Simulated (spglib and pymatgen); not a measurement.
A powder of CoPtO2 is trigonal.

Simulated powder pattern, Cu Kα, λ = 1.54184 Å (kinematic, ideal powder, no thermal factors, no anomalous dispersion; the 18 strongest lines at most, above 1 %, up to 2θ = 90°):

| 2θ (°) | I/Imax (%) |
|---|---|
| 14.92 | 56 |
| 30.09 | 53 |
| 37.10 | 39 |
| 38.15 | 100 |
| 42.15 | 57 |
| 44.95 | 10 |
| 45.83 | 7.9 |
| 51.84 | 12 |
| 55.82 | 37 |
| 62.56 | 6.7 |
| 64.73 | 23 |
| 66.17 | 23 |
| 68.26 | 8.7 |
| 74.38 | 25 |
| 79.02 | 12 |
| 81.63 | 9.0 |
| 84.22 | 8.5 |
| 86.13 | 8.1 |

**Question.** What lattice and cell parameters give these lines?

**Answer.** Centring R, a = b = 2.825 Å, c = 17.818 Å, α = β = 90.00°, γ = 120.00°. Lines: 14.92° (0003), 30.09° (0006), 37.10° (1 0 -1 1), 38.15° (0 1 -1 2), 42.15° (1 0 -1 4), 44.95° (0 1 -1 5), 45.83° (0009), 51.84° (1 0 -1 7), 55.82° (0 1 -1 8), 62.56° (0 0 0 12), 64.73° (1 0 -1 10), 66.17° (1 1 -2 0), 68.26° (1 1 -2 3), 74.38° (1 1 -2 6), 79.02° (2 0 -2 2), 81.63° (0 2 -2 4), 84.22° (1 1 -2 9), 86.13° (0 1 -1 14). The structure behind the pattern has space group R-3m, hexagonal axes (No. 166); the lines alone need not fix it.

The structure is the DFT-relaxed one (GGA, GGA+U or r2SCAN) of Materials Project entry mp-19210. Analysis: spglib and pymatgen, 0.01 Å.
